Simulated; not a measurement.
Input:

Input:
```yaml
crystal:
  lattice:
    - [0.0, 3.091497873, 3.091497873]
    - [3.091497873, 0.0, 3.091497873]
    - [3.091497873, 3.091497873, 0.0]
  atoms:
    - { symbol: K, position: [0.75, 0.75, 0.75] }
    - { symbol: K, position: [0.25, 0.25, 0.25] }
    - { symbol: O, position: [0.0, 0.0, 0.0] }
kpoints:
  mp_grid: { grid: [8, 8, 8] }
hamiltonian:
  xc: lda
  pseudopotentials: { kind: paw }
scf:
  occupations: { method: fixed }
phonons:
  method: dfpt
  response_accuracy: low
  eigenvectors: true
  rigid_motions: translations
  dielectric: true
  raman: true
```

Output (shortened):

```
Pseudopotential: K, paw, valence charge 9
Pseudopotential: O, paw, valence charge 6
Functional definition: SPW92
Crystal: 3 atoms, lattice volume = 59.093 Å³
Basis set: ecut = 420 eV, 1139 PW (Γ), exchange–correlation on 60×60×60 points (8 copies of the dense FFT grid, shifted against one another)
Bands: 16, of which v1, the nominal top of the filled ones, is band 12 counted from 1 (11 counted from 0)
Symmetry: 48 space group operations
k-points: 95 of 512 (irreducible under 4 space group operations, time reversal used)
SCF iter   1: F=—  HF=-3548.749725 eV  |F-HF|=—  |Δ(HF+E_count)|=         —  Δρ=1.51e-2  dr2=1.43e-1  ethr=1.77e-3  ⟨swp⟩=5.0  Hψ=7166  notcnv=0  defer=134
preconditioner: auto → none
SCF iter   2: F=—  HF=-3548.764589 eV  |F-HF|=—  |Δ(HF+E_count)|=   1.49e-2  Δρ=1.95e-2  dr2=2.10e-1  ethr=5.94e-4  ⟨swp⟩=2.0  Hψ=3435  notcnv=0  defer=128
SCF iter   3: F=—  HF=-3548.722171 eV  |F-HF|=—  |Δ(HF+E_count)|=   4.24e-2  Δρ=3.96e-3  dr2=4.96e-3  ethr=5.94e-4  ⟨swp⟩=2.0  Hψ=1992  notcnv=0  defer=89
SCF iter   4: F=—  HF=-3548.721252 eV  |F-HF|=—  |Δ(HF+E_count)|=   9.20e-4  Δρ=3.82e-4  dr2=7.01e-5  ethr=2.07e-5  ⟨swp⟩=2.6  Hψ=2468  notcnv=0  defer=179
SCF iter   5: F=—  HF=-3548.721252 eV  |F-HF|=—  |Δ(HF+E_count)|=   4.71e-7  Δρ=9.95e-5  dr2=6.88e-6  ethr=2.92e-7  ⟨swp⟩=2.0  Hψ=2691  notcnv=0  defer=23
SCF iter   6: F=—  HF=-3548.721252 eV  |F-HF|=—  |Δ(HF+E_count)|=   1.31e-7  Δρ=2.06e-5  dr2=2.67e-7  ethr=2.87e-8  ⟨swp⟩=2.9  Hψ=2542  notcnv=0  defer=3
SCF iter   7: F=—  HF=-3548.721253 eV  |F-HF|=—  |Δ(HF+E_count)|=   4.08e-7  Δρ=1.27e-6  dr2=1.54e-9  ethr=1.11e-9  ⟨swp⟩=2.0  Hψ=1797  notcnv=0  defer=1
SCF iter   8: F=-3548.721253 eV  HF=-3548.721253 eV  |F-HF|=3.91e-11  |Δ(HF+E_count)|=  5.47e-10  Δρ=2.33e-7  dr2=5.18e-11  ethr=1.00e-12  ⟨swp⟩=7.1  Hψ=8460  notcnv=0
SCF 1 converged in 8 iterations: F = -3548.721253 eV  dr2 = 5.18e-11
DFPT response loops at Γ: preconditioner auto → none (the input reference at scf.mixing.eps_inf says where Resta's filter doesn't serve); β = 0.50 …
── the response to a field inside a basis, on 8×8×8 k-points: an SCF that follows is theirs, and a resumed run solves both again ──
Crystal: 3 atoms, lattice volume = 59.093 Å³
Bands: 13, of which v1, the nominal top of the filled ones, is band 12 counted from 1 (11 counted from 0)
k-points: 60 of 512 (irreducible under 12 space group operations)
SCF iter   1: F=—  HF=-3548.723008 eV  |F-HF|=—  |Δ(HF+E_count)|=         —  Δρ=4.35e-4  dr2=2.02e-5  ethr=1.00e-1
preconditioner: auto → none
SCF iter   2: F=—  HF=-3548.723004 eV  |F-HF|=—  |Δ(HF+E_count)|=   3.73e-6  Δρ=2.24e-4  dr2=2.04e-5  ethr=8.41e-8
SCF iter   3: F=—  HF=-3548.723002 eV  |F-HF|=—  |Δ(HF+E_count)|=   1.42e-6  Δρ=1.79e-4  dr2=1.03e-5  ethr=8.41e-8
SCF iter   4: F=—  HF=-3548.723000 eV  |F-HF|=—  |Δ(HF+E_count)|=   2.23e-6  Δρ=1.52e-5  dr2=5.36e-8  ethr=4.28e-8
SCF iter   5: F=—  HF=-3548.723000 eV  |F-HF|=—  |Δ(HF+E_count)|=   5.24e-9  Δρ=1.68e-6  dr2=6.50e-10  ethr=2.23e-10
SCF iter   6: F=-3548.723000 eV  HF=-3548.723000 eV  |F-HF|=0.00e0  |Δ(HF+E_count)|=  1.91e-11  Δρ=1.47e-7  dr2=5.67e-12  ethr=2.71e-12
SCF 1 converged in 6 iterations: F = -3548.723000 eV  dr2 = 5.67e-12
DFPT response loops at Γ: mixed as the last ones told, above
DFPT response loops at Γ: mixed as the last ones told, above
SCF converged after 8 iterations
Free energy (F): -3548.721253 eV
Harris-Foulkes:  -3548.721253 eV  (|F-HF|=3.91e-11)
Internal energy: -3548.721253 eV  (E = F + TS)
E sigma→0 (E₀):  -3548.721253 eV
Fermi energy:    5.468047 eV
--- Per-component energies (eV) ---
  E_band       = -165.966415
  E_kinetic    = 683.769524
  E_local      = -1344.128675  (includes V_loc(G=0)·N_el)
  E_nonlocal   = 81.290423
  E_hartree    = 466.844938
  E_xc         = -340.650559
  E_vxc        = -423.171122  (∫ρ·V_xc dr)
  E_paw        = -1632.091535  (= ΣΔE_a)
  E_vpaw       = -97.418825  (= ΣTr[D̂ρ^β])
  E_aug_tail   = 0.002426  (compensation charges beyond the density's cutoff)
  E_ewald      = -1464.369714
  E_core_change = 0.611921  (= ΣΔE_core)
  E_smearing   =  0.000000  (= −TS)
  E_closure    = 0.000000  (closes the sum)
  Σ components = -3548.721253   (vs F -3548.721253, Δ=0.00e0)
  [band-id]    e_kinetic+e_local+e_nonlocal+2·e_hartree+e_vxc+e_vpaw+e_augmentation_tail = -165.966374   (vs E_band -165.966415, Δ=4.14e-5)
--- Band table (eV; the first three rows and the last of 95) ---
  k-point 0: bands = ["-23.6680", "-23.0988", "-8.6568", "-7.5329", "-7.5329", "-7.5329", "-6.6359", "-6.6359", "-6.6359", "4.7888", "4.7888", "4.7888", "7.4785", "10.8276", "10.8276", "12.6366"]
  k-point 1: bands = ["-23.6449", "-23.1192", "-8.7433", "-7.5194", "-7.5075", "-7.5075", "-6.6798", "-6.6798", "-6.5867", "4.7355", "4.8438", "4.8438", "7.9064", "10.9536", "10.9536", "12.3557"]
  k-point 2: bands = ["-23.5800", "-23.1777", "-8.9444", "-7.4446", "-7.4316", "-7.4316", "-6.7998", "-6.7998", "-6.5218", "4.7505", "4.9815", "4.9815", "8.7853", "11.3180", "11.3180", "11.9730"]
  k-point 94: bands = ["-23.3667", "-23.3667", "-9.4960", "-7.9559", "-7.1823", "-7.1823", "-6.8910", "-6.4146", "-6.4143", "5.0801", "5.0801", "5.4486", "8.8633", "11.8571", "11.8571", "12.9239"]
--- Phonons (Γ-DFPT): 2 representative perturbations + reference, on 95 of 512 k-points (Σ response iterations 6) ---
  ASR residual: 1.198e-4 → 0.000e0 eV/Å²; symmetrization residual: 3.456e-6 eV/Å²
  ASR residual per site (eV/Å²): 1.20e-4 1.20e-4 1.13e-4
  Γ frequencies (cm⁻¹): 0.00 0.00 0.00 163.51 163.51 163.51 233.61 233.61 233.61
  ε∞ (high-frequency dielectric tensor):
        3.225138     0.000000     0.000000
        0.000000     3.225138     0.000000
        0.000000     0.000000     3.225138
  ε⁰ (static dielectric tensor: ions relaxed, cell fixed):
        7.874854     0.000000     0.000000
        0.000000     7.874854     0.000000
        0.000000     0.000000     7.874854
  ε⁰ − ε∞ (ionic part):
        4.649717     0.000000     0.000000
        0.000000     4.649717     0.000000
        0.000000     0.000000     4.649717
  softest optical mode at Γ: 163.51 cm⁻¹; the repairs (sum rule, projections) moved no ω² at Γ by more than (1.56 cm⁻¹)²
  Born effective charges Z* (e; rows j = field, columns β = displacement):
    site 0:
         1.00589    0.00000    0.00000
         0.00000    1.00589    0.00000
         0.00000    0.00000    1.00589
    site 1:
         1.00589    0.00000    0.00000
         0.00000    1.00589    0.00000
         0.00000    0.00000    1.00589
    site 2:
        -2.01179    0.00000    0.00000
         0.00000   -2.01179    0.00000
         0.00000    0.00000   -2.01179
  Z* charge neutrality: 9.267e-4 e pre-enforcement
  solved inside a basis spanned on kpoints, on 8×8×8 k-points: ε∞ is read to err by 7.7e-3, Z* by 1.0e-2 e (field_mesh: kpoints solves on kpoints) …
  Raman tensors (in the event stream and the table raman_tensors.tsv) …
  optical modes at Γ without the LO–TO term, one row a degenerate level:
      ω (cm⁻¹)  modes    IR ((D/Å)²/amu)  static Raman (Å⁴/amu)  depolarisation
        163.51      3             0.0000                 2.1799           0.750
        233.61      3            21.0911                 0.0000               —
  optical modes at Γ + LO–TO along q̂ = [1.0000, 0.0000, 0.0000]:
      ω (cm⁻¹)  modes    IR ((D/Å)²/amu)  static Raman (Å⁴/amu)  depolarisation
        163.51      3             0.0000                 2.1799           0.750
        233.61      2            14.0607                 0.0000               —
        365.03      1             7.0304                 0.0000               —
  optical modes at Γ + LO–TO along q̂ = [0.0000, 1.0000, 0.0000]:
      ω (cm⁻¹)  modes    IR ((D/Å)²/amu)  static Raman (Å⁴/amu)  depolarisation
        163.51      3             0.0000                 2.1799           0.750
        233.61      2            14.0607                 0.0000               —
        365.03      1             7.0304                 0.0000               —
  optical modes at Γ + LO–TO along q̂ = [0.0000, 0.0000, 1.0000]:
      ω (cm⁻¹)  modes    IR ((D/Å)²/amu)  static Raman (Å⁴/amu)  depolarisation
        163.51      3             0.0000                 2.1799           0.750
        233.61      2            14.0607                 0.0000               —
        365.03      1             7.0304                 0.0000               —
```

Cost: very roughly 2.6 core-minutes on shared cores.

Space group Fm-3m (anti-fluorite). Symmetry was held in the LDA relaxation; phonons on a q-mesh show no instability.

Potentials: the later of the program's two PAW sets.

The program is a plane-wave DFT code.
